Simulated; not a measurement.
According to plane-wave PAW r²SCAN, ZrPbO3 in the cubic perovskite structure (Pm-3m) relaxes to a = 4.160 Å. Zr has 6 nearest neighbours from 2.08 Å (octahedral); O has 2 nearest neighbours from 2.08 Å (linear). Its formation energy from the elements is -2.63 eV/atom, with no fitted shifts.

It is gapped at this level: 2.85 eV (indirect). The valence maximum lies at M and the conduction minimum at X (3 equivalent valleys). HSE06 on the same cell gives 3.48 eV. Gap from r²SCAN with spin–orbit coupling: 2.48 eV. Electrons at the band edge weigh 0.20, 0.36, 0.36 mₑ (principal values).

An equation-of-state fit gives a bulk modulus of 170 GPa. Bader charges are Zr +2.68, Pb +1.40, O -1.36 e.

The workflow started from a Materials Project entry (that database holds measured and hypothetical structures alike); the Crystallography Open Database copy checked does not list it. COD files the formula under space group No. 38, 55. Whether it is the stable phase at ambient conditions was not checked. Symmetry was held in the r²SCAN relaxation; whether a distortion lowers the energy is not shown. No spin polarisation was allowed. The references are the lowest solids computed at this level, not always the standard phases (solids in place of the gases). Spin–orbit coupling is left out wherever it is not named.

Potentials: the later of the program's two PAW sets.
